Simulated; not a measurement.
# ZnAuC4N4 and its competing phases

The calculation used an electronic-structure code, DFT PBE, scalar-relativistic, plane waves, PAW. All cells share a 420 eV cutoff and Γ-centred k meshes spaced at most about 0.3 Å⁻¹ (about 0.25 or finer for metals, 2π included). Spin is collinear in cells that carry moments; the others ran without spin or lost their moments.

Energies over the elements count from the elements' standard structures at the same level (N₂ as a molecule), with no fitted energy shifts.

All energies are static (0 K, no zero-point motion). These runs have no spin–orbit coupling, which can matter for Au. The reference form of C is held partly by dispersion forces, which this level lacks. The magnetic state reached may not be the lowest.

The competitors are the elements and 11 reference phases of this chemical system (from databases or known types, among them C2N3, C3N4, CN, Zn3Au, Zn3N2, Zn8Au5, ZnAu, ZnAu3), relaxed at the same level; some compounds that the Crystallography Open Database lists (ZnAu2C4N4) aren't among them, so the margin is a lower bound.

The candidate was reached from: two interpenetrating cyanide-bridged diamond nets.

```cif
data_structure
_symmetry_space_group_name_H-M 'P 1'
_symmetry_Int_Tables_number 1
_cell_length_a 6.1337
_cell_length_b 6.1337
_cell_length_c 6.1337
_cell_angle_alpha 90.000
_cell_angle_beta 90.000
_cell_angle_gamma 90.000
_cell_volume 230.76
loop_
_atom_site_label
_atom_site_type_symbol
_atom_site_fract_x
_atom_site_fract_y
_atom_site_fract_z
_atom_site_occupancy
Zn1 Zn 0.00000 0.00000 0.00000 1
C1 C 0.18878 0.18878 0.18878 1
C2 C 0.18878 0.81122 0.81122 1
C3 C 0.81122 0.18878 0.81122 1
C4 C 0.81122 0.81122 0.18878 1
Au1 Au 0.50000 0.50000 0.50000 1
N1 N 0.29852 0.29852 0.29852 1
N2 N 0.29852 0.70148 0.70148 1
N3 N 0.70148 0.29852 0.70148 1
N4 N 0.70148 0.70148 0.29852 1
```

The lowest competing mixture at this composition:

```tsv
phase	space group	source	share of atoms	ΔE_f (eV/atom)
C	-	element	0.4000	-0.0002
N₂ gas	-	element	0.4000	0.000
ZnAu	Pm-3m (No. 221)	Materials Project	0.2000	-0.214
```

The lowest database cell of C (-0.0002) lies slightly below the reference, hence the non-zero entry.

Q: What are the hull's energy here, the candidate's formation energy and its margin?

A: The hull lies at -0.043 eV/atom, the weighted sum of the last column. The candidate has 0.692 eV/atom, which is at least 0.73 eV/atom above it. The candidate matches no cell in the subsets of the Crystallography Open Database and the Materials Project at hand. Such a cell could exist only far from equilibrium. It carries parallel moments up to 0.4 μB.
